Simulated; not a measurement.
YOF:
```xyz
6
Lattice="3.8108 0.0000 0.0000 0.0000 3.8108 0.0000 0.0000 0.0000 5.4217" Properties=species:S:1:pos:R:3 pbc="T T T"
Y      1.9054     0.0000     3.8567
Y      0.0000     1.9054     1.5650
O      0.0000     0.0000     2.7108
O      1.9054     1.9054     2.7108
F      1.9054     1.9054     0.0000
F      0.0000     0.0000     0.0000
```

Relaxed with PBEsol. Independent-particle spectrum: no excitons, no local fields, no scissors shift; 0.1 eV broadening; ε₁ of the summed bands alone.

Tabulate the dielectric function from DFT-PBEsol with PAW potentials.



| E (eV) | ε₁ xx | ε₂ xx | ε₁ zz | ε₂ zz |
|---|---|---|---|---|
| 0.0 | 3.60 | 0.00 | 3.29 | 0.00 |
| 0.5 | 3.60 | 0.00 | 3.29 | 0.00 |
| 1.0 | 3.63 | 0.00 | 3.31 | 0.00 |
| 1.5 | 3.67 | 0.00 | 3.34 | 0.00 |
| 2.0 | 3.73 | 0.00 | 3.38 | 0.00 |
| 2.5 | 3.81 | 0.00 | 3.43 | 0.00 |
| 3.0 | 3.92 | 0.00 | 3.51 | 0.00 |
| 3.5 | 4.07 | 0.00 | 3.60 | 0.00 |
| 4.0 | 4.28 | 0.00 | 3.73 | 0.00 |
| 4.5 | 4.58 | 0.00 | 3.89 | 0.00 |
| 5.0 | 5.09 | 0.00 | 4.12 | 0.00 |
| 5.5 | 6.07 | 0.52 | 4.45 | 0.01 |
| 6.0 | 7.46 | 2.04 | 4.92 | 0.07 |
| 6.5 | 4.60 | 3.36 | 5.78 | 0.19 |
| 7.0 | 5.11 | 2.82 | 7.12 | 1.66 |
| 7.5 | 5.34 | 3.12 | 7.32 | 2.81 |
| 8.0 | 6.41 | 6.16 | 3.47 | 7.08 |
| 8.5 | 1.75 | 5.06 | 2.70 | 3.33 |
| 9.0 | 2.62 | 3.53 | 3.85 | 4.88 |
| 9.5 | 4.72 | 5.33 | 2.64 | 4.92 |
| 10.0 | 0.61 | 7.08 | 2.13 | 4.85 |
| 10.5 | -2.25 | 5.61 | 0.38 | 5.50 |
| 11.0 | -1.96 | 4.24 | -0.19 | 5.57 |
| 11.5 | -1.86 | 1.76 | -2.30 | 4.87 |
| 12.0 | -0.78 | 1.30 | -1.60 | 1.65 |

From ε at 5.5 eV (xx: 6.07 + 0.52i), find n, k, the normal reflectivity and the absorption coefficient.

n = 2.47, k = 0.105, R = 18 %, α = 2kE/ħc = 59000 cm⁻¹.

With all bands, ε∞ without local fields is 3.75 (xx = yy), 3.44 (zz). DFPT, with local fields, gives 3.61 (xx = yy), 3.13 (zz).

Space group P4/nmm. The first step of the workflow began from a Materials Project structure, measured or hypothetical; the Crystallography Open Database copy checked does not list it. COD files the formula under space group No. 166, so this cell is another polymorph or a model. Whether it is the stable phase at ambient conditions was not checked. Symmetry was held in the PBEsol relaxation; whether a distortion lowers the energy is not shown. No spin polarisation was allowed. Scalar-relativistic: spin–orbit coupling is off unless named, which matters more the heavier the elements.

Potentials: the later of the program's two PAW sets.
